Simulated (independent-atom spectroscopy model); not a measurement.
k-ratios are calculated against notional pure-element standards by Monte Carlo with 8000 tracks; absorption is included, secondary fluorescence is not, and H to Be give no line.

**Question.** At 25 keV and take-off angle 52.5° a compound of density 10.726 g/cm³ gives the k-ratios Ba Lα 0.223, Au Mα 0.660. It holds only these elements. What is its simplest formula?

**Answer.** The composition follows by iterating the matrix correction: BaAu₂, with mass fractions Ba 25.8 %, Au 74.2 %. The matrix corrections, mass fraction over k-ratio, are Ba 1.16, Au 1.12; the escaping fractions of the generated X-rays are Ba 0.72, Au 0.56.

Run: 1.1 s of CPU time on 1 thread of Intel(R) Xeon(R) Processor @ 2.60GHz (shared host), peak memory 0.87 GiB. The time includes the standards where they had not yet been cached.
